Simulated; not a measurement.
TiN (rock salt, space group No. 225) at seven volumes, plane-wave PAW r²SCAN, scaled uniformly. One row is withheld.

| V (Å³/atom) | P (GPa) |
|---|---|
| 8.629 | 33.96 |
| 8.913 | 20.82 |
| 9.198 | ? |
| 9.482 | 0.00 |
| 9.766 | -8.22 |
| 10.051 | -15.24 |
| 10.335 | -21.25 |

### Question
Fit the shown pressures and predict the withheld one.

### Answer
P = (3/2)B₀(x^(7/2) − x^(5/2))[1 + (3/4)(B′ − 4)(x − 1)] with x = (V₀/V)^(2/3). Least squares on the six rows gives V₀ = 9.482 Å³/atom, B₀ = 295 GPa, B′ = 4.20. At V = 9.198, x = 1.0205 and P = 9.56 GPa. The run itself gave 9.60 GPa.

Space group Fm-3m (rock salt). Symmetry was held in the r²SCAN relaxation; of distortions, only those at the zone centre were tested. No spin polarisation was allowed.

Potentials: the earlier of the program's two PAW sets.
